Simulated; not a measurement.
Task: Each is relaxed and computed with PBE in a plane-wave PAW code. Which is the only metal?
(A) Ge2Pt, MoSi2 or CaC2 type
(B) GeS, P4/nmm (Ge on 2c, S on 2a)
(C) GeSe, wurtzite
(D) SiGe, Pmma (Si on 2e, Si on 2f, Ge on 2e, Ge on 2f)

Result: A, Ge2Pt, MoSi2 or CaC2 type. Ge2Pt: metal; GeSe: gap 0.91 eV (indirect); GeS: gap 0.53 eV (indirect); SiGe: gap 0.37 eV (indirect). Constructed cells (a structure type filled with these elements, in neither database checked): Ge2Pt, MoSi2 or CaC2 type; GeSe, wurtzite; GeS, P4/nmm (Ge on 2c, S on 2a). Typed or built starts, not in the databases checked: SiGe, Pmma (Si on 2e, Si on 2f, Ge on 2e, Ge on 2f). Not the usual ambient phase: GeSe, wurtzite. Weakly bound layers, chains or molecules computed without a dispersion correction, so cells and soft constants are ill determined: GeS, P4/nmm (Ge on 2c, S on 2a). All cells were relaxed under the symmetry of their starts (and spin orders); stability against distortions was not tested throughout. Rows with no word on spin ran without spin polarisation. Spin–orbit coupling is left out wherever it is not named.

Potentials: the later of the program's two PAW sets.
